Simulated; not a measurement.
YTh

The computed numbers are results of PBEsol, scalar-relativistic (no spin polarisation) in a plane-wave PAW code at 420 eV, Γ-centred 10×10×6 mesh, 0.05 eV Gaussian smearing. The datasets are the program's generated set soft_2.

```yaml
crystal:
  lattice:
    - [1.76894, -2.92326, 0.00000]
    - [1.76894, 2.92326, 0.00000]
    - [0.00000, 0.00000, 5.90996]
  atoms:
    - { symbol: Th, position: [0.00000, 0.00000, 0.00000] }
    - { symbol: Y, position: [0.50000, 0.50000, 0.50000] }
```

The chain of runs began from a structure of the Materials Project database, expanded in volume; all values here are this work's own. Such entries can be computed or ordered models and not known phases.

At this volume the pressure is -0.24 GPa; it isn't quite the equilibrium of this level of theory.

Path: Γ–Y–C0 | Σ0–Γ–Z–A0 | E0–T–Y | Γ–S–R–Z–T, with Γ = (0.000, 0.000, 0.000), Y = (-0.500, 0.500, 0.000), C0 = (-0.342, 0.658, 0.000), Σ0 = (0.342, 0.342, 0.000), Z = (0.000, 0.000, 0.500), A0 = (0.342, 0.342, 0.500), E0 = (-0.342, 0.658, 0.500), T = (-0.500, 0.500, 0.500), S = (0.000, 0.500, 0.000), R = (0.000, 0.500, 0.500) in reciprocal vectors of the calculation's cell.

Bands as a text map, energy in eV from the Fermi level (dashes), each leg drawn with the same width:
```
  2.86 |***********    ****** ******  *     ******* **     ********* ** 
  2.57 |**** ****       ******  ********     ******** *****  * ** * **  
  2.29 |**  *  ***    ****** *******   ******    *****        **********
  2.00 | **********         **  * **  * *********     **********    ****
  1.71 |  **    ******  *     **   *****  ***      ***   ***************
  1.43 |*  ****      *  ****  **         *   * ***** *****      ****    
  1.14 |*** ***       ** *****  *  *    *     *****  ****  *****    *   
  0.86 |**  *****     *** ******   ***      *********    **   *  ** **  
  0.57 |*  *     **  *  ***** **  * ** * ***     ** *           ***   **
  0.29 | **     *  ***       *  ******  *    *      *****       *  *    
  0.00 |---------**---***-----****----*-----*------**--**------****-----
 -0.29 |          *** **         **   ******             *******   **  *
 -0.57 |  *       *****             ** *             *   **   *     *** 
 -0.86 |         *                 *  ****              *  ***       ** 
 -1.14 |         *   **             **    ***       * **               *
 -1.43 |        *  **   *         * ******   *       *  *            *  
 -1.71 |  ******* *              * *    * *** ***  *                * **
 -2.00 | *       *               **      *   *        ** *    *      *  
 -2.29 |    *  **        *                *** *      *  ***  ***      **
 -2.57 |*   ***        *  ***** *            ******        ***     *    
 -2.86 |   *                   **                               ***     
 -3.14 |                                            *           *       
 -3.43 |  *                    *                                 **     
 -3.71 |                *     *                                         
 -4.00 |                     *                     *                    
 -4.29 | *                  *                                           
 -4.57 |*                ***                     **                     
 -4.86 |                                                                
        Γ    Y     CΣ     Γ    Z    AE    T     YΓ     S    R    Z     T
```

Problem. By these bands, is it a metal or an insulator, and if it has a gap, where are the band edges on this path?

Solution. A metal: bands cross the Fermi level.

With 23 valence electrons in the calculation's cell and no magnetic order, the bands, two electrons each, can't all be full or empty: band theory demands a metal. (Only strong correlation, outside this picture, could make a Mott insulator of it.)

Spin–orbit coupling, which matters for such heavy elements, is left out.

Time and hardware: the PBEsol single point behind this (2 atoms in its input) took 8.8 s on 4 threads (processor not recorded). The command was `dft run input.yaml --threads 4 --pin off --max-ram 4096MiB --backend cpu --events-out ev --progress --plain --runs-dir out`. The program was a development build.
